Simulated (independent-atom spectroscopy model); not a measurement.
## Ion backscattering of K₂AgSbCl₆

Material: K₂AgSbCl₆, density 2.817 g/cm³ (from a DFT-relaxed cell). Calculated for a thin film: kinematic factor at the mean atomic weight, Rutherford cross section in the laboratory frame with L'Ecuyer screening, area = atoms × cross section. Energy loss, isotope splitting and nuclear resonances are left out, resolution is ideal, and atoms about as light as the ion give no peak.

Conditions: 2 MeV ⁴He ions, scattering angle 160°.

```csv
energy (keV),assignment,relative intensity,kinematic factor,cross section (b/sr)
1288,Cl,65.7,0.6441,0.388
1343,K,27.5,0.6713,0.486
1732,Ag,85.0,0.8659,3.01
1760,Sb,100.0,0.8802,3.54
```

Question: How do the shares of the listed intensity compare with the atomic fractions?

Answer: Sb: 36.0 % of the intensity, 10.0 % of the atoms; Ag: 30.6 % of the intensity, 10.0 % of the atoms; Cl: 23.6 % of the intensity, 60.0 % of the atoms; K: 9.9 % of the intensity, 20.0 % of the atoms. The Rutherford cross section grows roughly as Z².
